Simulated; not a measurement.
Sr3SbN (anti-perovskite, Pm-3m) under volume change, plane-wave PAW HSE06, scaled uniformly.

| V (Å³/atom) | E − E(relaxed) (meV/atom) | P (GPa) | gap on the k-mesh (eV) |
|---|---|---|---|
| 25.280 | 41.3 | 5.75 | 0.79 |
| 26.113 | 17.4 | 3.52 | 0.85 |
| 26.947 | 4.1 | 1.62 | 0.92 |
| 27.780 | 0.0 | 0.00 | 0.97 |
| 28.613 | 3.7 | -1.39 | 1.02 |
| 29.447 | 14.1 | -2.57 | 1.06 |
| 30.280 | 30.2 | -3.59 | 1.09 |

Task: What does a third-order Birch–Murnaghan fit give for V₀, B₀ and B′?

Result: V₀ = 27.78 Å³/atom, B₀ = 49.9 GPa, B′ = 4.2.

Task: How does the gap respond to pressure near equilibrium?

Result: dE_g/d ln V ≈ 1.7 eV, so dE_g/dP = −(dE_g/d ln V)/B₀ ≈ -34 meV/GPa (for the gap sampled on this mesh).

The workflow started from a Materials Project entry (that database holds measured and hypothetical structures alike); the Crystallography Open Database copy checked does not list it. Whether it is the stable phase at ambient conditions was not checked. The cell was relaxed with HSE06 under the symmetry of its start; its stability against distortions is not shown here. Scalar-relativistic: spin–orbit coupling is off unless named, which matters more the heavier the elements.

Potentials: the later of the program's two PAW sets.
